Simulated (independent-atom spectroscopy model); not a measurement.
Calculated thin-foil intensities (RBEB ionisation, xraylib yields and rates) for an ideal detector. Only a fixed set of main lines is modelled (Kα, Kβ; from Sc Lℓ, Lη, Lα, Lβ1-4,6,15, Lγ1-3; from Gd Mα and Mβ, which are rough), and Siegbahn partners within 80 eV are merged at their weighted mean. Lines under 0.5 % are left out. Conditions: 200 keV beam, spectrum up to 10 keV.

**Question.** Every element of the compound shows at least one peak. Which elements are present, and in what ratio?

```
energy (keV)  relative intensity
       0.884                 5.6
       0.907                 2.0
       0.957                 5.1
       0.984                 2.1
       1.012               100.0
       1.035                38.9
       1.098                97.7
       1.107                 5.2
       1.125                44.5
       1.193                 5.5
       1.291                67.8
       1.328                25.7
       5.743                 4.2
       6.491                98.4
       6.534                 1.2
       7.204                 8.3
       7.248                43.3
       7.370                11.6
       7.374                0.97
       7.636                16.6
       8.426                 7.6
       8.631                93.6
       8.737                 4.8
       9.243                90.0
       9.572                12.8
```

In this model the signal per atom, relative to the largest, is 1.00 for the peak at 1.012, 0.977 for the peak at 1.098, 0.984 for the peak at 6.491.

**Answer.** DyZnGa. Assignments: 0.884 Zn Lℓ, 0.907 Zn Lη, 0.957 Ga Lℓ, 0.984 Ga Lη, 1.012 Zn Lα1,2, 1.035 Zn Lβ1, 1.098 Ga Lα1,2, 1.107 Zn Lβ3,4, 1.125 Ga Lβ1, 1.193 Ga Lβ3,4, 1.291 Dy Mα1,2, 1.328 Dy Mβ, 5.743 Dy Lℓ, 6.491 Dy Lα1,2, 6.534 Dy Lη, 7.204 Dy Lβ4, 7.248 Dy Lβ1, 7.370 Dy Lβ3, 7.374 Dy Lβ6, 7.636 Dy Lβ2,15, 8.426 Dy Lγ1, 8.631 Zn Kα1,2, 8.737 Dy Lγ2,3, 9.243 Ga Kα1,2, 9.572 Zn Kβ1,3. Intensity over signal per atom gives Zn 100.0/1.00 ≈ 100, Ga 97.7/0.977 ≈ 100, Dy 98.4/0.984 ≈ 100, in the ratio 1 : 1 : 1.
